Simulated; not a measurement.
The relaxed structure here is a generated cell of Zn: the first start was made by placing the elements on the sites of a structure type, and the end was not matched to a known phase here, so it may be hypothetical. Known forms of Zn include space group No. 194.

The end point of a relaxation of Zn. Space group Pm-3n (No. 223). Method: r2SCAN (plane waves to 500 eV, PAW, scalar-relativistic).

```xyz
8
Lattice="4.8769 0.0000 0.0000 0.0000 4.8769 0.0000 0.0000 0.0000 4.8769" Properties=species:S:1:pos:R:3 pbc="T T T"
Zn     1.2192     0.0000     2.4385
Zn     3.6577     0.0000     2.4385
Zn     0.0000     2.4385     1.2192
Zn     0.0000     2.4385     3.6577
Zn     2.4385     1.2192     0.0000
Zn     2.4385     3.6577     0.0000
Zn     0.0000     0.0000     0.0000
Zn     2.4385     2.4385     2.4385
```

```yaml
volume_per_atom: 14.50 Å³
density: 7.49 g/cm³
band_gap: no gap (metallic)
Density of states at the Fermi level: about 0.27 states/eV/atom (0.05 eV Fermi–Dirac broadening, 10×10×10 k-mesh)
shortest_distances: Zn–Zn 2.44 Å
k-mesh: 10×10×10
```

Band energies at high-symmetry points (eV from the Fermi level; labels of this space group; no spin-orbit coupling), from −5 eV up to 3.7 eV:

```json
[
 {"point": "Γ", "energies": "-3.76 -3.76 -3.76 -3.34 -3.30 -3.30 2.05 2.05 2.68 2.68 2.68"},
 {"point": "X", "energies": "-2.56 -2.56 -2.28 -2.28 -1.40 -1.40 -1.22 -1.22"},
 {"point": "M", "energies": "-1.72 -0.70 -0.61 -0.61 0.40 0.40 0.47 1.47"},
 {"point": "R", "energies": "–"}
]
```

No spin polarisation in the result.

The run could not lose the symmetry of its start, so the end can be a saddle point.

All atoms sit on sites fixed by symmetry, so only the cell could relax.
